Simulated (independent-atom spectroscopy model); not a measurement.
Simulated: angle-resolved photoelectron peak ratio of a uniform film on a substrate, with effective attenuation lengths from TPP-2M inelastic mean free paths (nominal band gaps) corrected for elastic scattering by the single-scattering albedo, Dirac-Hartree-Slater cross sections, magic-angle geometry in the dipole approximation. Angles are from the surface normal. Film Sc (2.74 g/cm³) on MgO (3.58 g/cm³), photon energy 1486.7 eV, peaks Sc 2p3/2 (film) and Mg 1s (substrate).

Attenuation lengths: 2.45 nm for the film peak in the film, 0.587 nm for the substrate peak in the film and 0.545 nm in the substrate.

Task: The model is R = R∞·[1 − exp(−d/(L_f cos θ))]/exp(−d/(L_s cos θ)), with L_f and L_s the lengths of the film and substrate peaks in the film, and R∞ = 1.114 the ratio of the two bulk signals. How thick is the film?

```csv
emission angle (°),film/substrate ratio
0,28.0
10,30.0
20,37.0
30,54.5
40,103
45,161
50,286
```

Result: d = 2.2 nm. At normal emission 1 − exp(−d/L_f) = 0.592 and exp(−d/L_s) = 0.0235, which gives R ≈ 28.0.
